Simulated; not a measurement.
NbAs (NbAs type, space group I4_1md)

```yaml
crystal:
  lattice:
    - [-1.71967, 1.71967, 5.79648]
    - [1.71967, -1.71967, 5.79648]
    - [1.71967, 1.71967, -5.79648]
  atoms:
    - { symbol: Nb, position: [0.99874, 0.99874, 0.00000] }
    - { symbol: Nb, position: [0.74874, 0.24874, 0.50000] }
    - { symbol: As, position: [0.41726, 0.41726, 0.00000] }
    - { symbol: As, position: [0.16726, 0.66726, 0.50000] }
```

In this cell atom 3 (As, nearest neighbour Nb at 2.603 Å; its periodic images, 3.4 Å or more away, move with it) is moved by s along Cartesian z, unit vector (0.000, 0.000, 1.000); all other atoms and the cell stay fixed.

The numbers are results of PBEsol (plane waves to 420 eV, PAW, scalar-relativistic), not measurements. k mesh 15×15×15 (Γ-centred), Fermi-Dirac smearing 0.05 eV. E stands for the smeared free energy. With partly filled bands, energies and forces of such displacements shift with the k mesh and the smearing. At this level the bands of NbAs touch or barely overlap. NbAs is run without spin polarisation. NbAs was relaxed with its symmetry unable to fall. Relaxed NbAs has the space group of a phase filed in the COD or a table of measured cells, and wasn't matched to it further. ΔE is measured from the undisplaced structure. The last digit holds for this mesh only.

```csv
s (Å),ΔE (meV/cell)
-0.520,2317.5
-0.416,1429.4
-0.312,773.2
-0.208,329.9
-0.104,79.0
0.000,0.0
0.104,72.0
0.208,273.7
0.312,582.4
0.416,974.4
0.520,1425.1
```

Q: What force constant k = d²E/ds² at s = 0 does the table give?

A: 14 eV/Å². It is the second difference of the nearest points, corrected with the next pair.

Q: With k = 13.97 eV/Å² from the forces, is the well harmonic out to s = 0.520 Å?

A: ½ks² = 1889 meV/cell against the computed 1425 meV/cell, so the well is softer than harmonic there.

(For displaced atoms, the force is minus the slope of the energy, and its curvature is a force constant, which sets phonon frequencies.)
